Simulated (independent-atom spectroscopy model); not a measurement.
Electron backscattering and penetration of Nd₃CoGe₂

Material: Nd₃CoGe₂, density 7.162 g/cm³ (from a DFT-relaxed cell). Monte Carlo simulation with 6000 electron tracks, free-atom Dirac elastic cross sections and the Joy-Luo stopping power; no straggling, secondaries or channelling.

Beam tilt 0° from the normal.

```csv
beam (keV),backscatter coefficient,mean exit energy / beam energy,depth holding 99 % of tracks (nm),median deposition depth (nm),radius holding 90 % of exits (nm)
5,0.39,0.73,160,46,78
7,0.38,0.73,260,76,130
50,0.40,0.74,6000,1700,3200
```

Run: 2.4 s of CPU time on 1 thread of Intel(R) Xeon(R) Processor @ 2.60GHz (shared host), peak memory 0.87 GiB.
